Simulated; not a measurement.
Hf (Fm-3m), DFT, PBE, PAW with the program's default frozen-core files, scalar-relativistic.

Command: `dft run input.yaml --threads 1 --pin off --max-ram 3072MiB --backend cpu --events-out ev --progress --plain --runs-dir out`

```yaml
crystal:
  lattice:
    - [0.0, 2.22, 2.22]
    - [2.22, 0.0, 2.22]
    - [2.22, 2.22, 0.0]
  atoms:
    - { symbol: Hf, position: [0.0, 0.0, 0.0], spin: 0.37 }
magnetization:
  spin_polarized: true
  initial_magnetization: 0.37
  spin_locking: { lock_magnetization: hard }
kpoints:
  mp_grid: { grid: [15, 15, 15] }
scf:
  occupations: { method: fixed }
  max_iter: 50
  lower_state_search: "off"
hamiltonian:
  xc: pbe
  pseudopotentials: { kind: paw }
output:
  forces: true
  stress: true
  eigenvalues: true
```

Output:

```
Error: inconsistent input (scf.occupations.method, magnetization.initial_magnetization): a σ = 0 step fill (method: fixed, or a smearing width below the step floor) with lock_magnetization: hard fills the spin channels independently at N_up = (N_el + M)/2 = 13.185 and N_down = (N_el − M)/2 = 12.815 (N_el = 26, M = 0.37) — both must be integers for a σ = 0 step fill; set magnetization.initial_magnetization to an even integer, or use a smearing method with a finite width, such as fermi_dirac
```

What is wrong with this input?

Fixed occupations need whole electron counts in each spin channel, which a fractional held moment doesn't give.

Cost: the run behind this lasted 0.05 s of wall time on one thread of Arm Neoverse V2, with a peak memory of 0.071 GiB. The host was shared, and the program was a development build.
